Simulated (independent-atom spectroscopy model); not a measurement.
SrZnAsF: neutron scattering length density

Material: SrZnAsF, density 5.18 g/cm³ (from a DFT-relaxed cell). Computed from tabulated neutron scattering lengths and cross sections; absorption goes as the wavelength, and magnetic scattering is left out.

Input settings:

```yaml
task: "neutron"
elements: ["Sr", "Zn", "As", "F"]
counts: [1, 1, 1, 1]
density: 5.18   # g/cm^3
wavelength: 0.5   # A
hydrogen: "none present"
```

Wavelength 0.5 Å.

* Scattering length density: 3.15 × 10⁻⁶ Å⁻²
* Critical q: 0.0126 Å⁻¹
* Absorption coefficient: 0.0242 cm⁻¹
* Incoherent coefficient: 0.00250 cm⁻¹
* N × coherent cross section (no crystal structure): 0.249 cm⁻¹
* 1/e length, absorption and incoherent: 374 mm
* X-ray scattering length density at Cu Kα (rₑNΣf₁, Henke): 38.2 × 10⁻⁶ Å⁻²
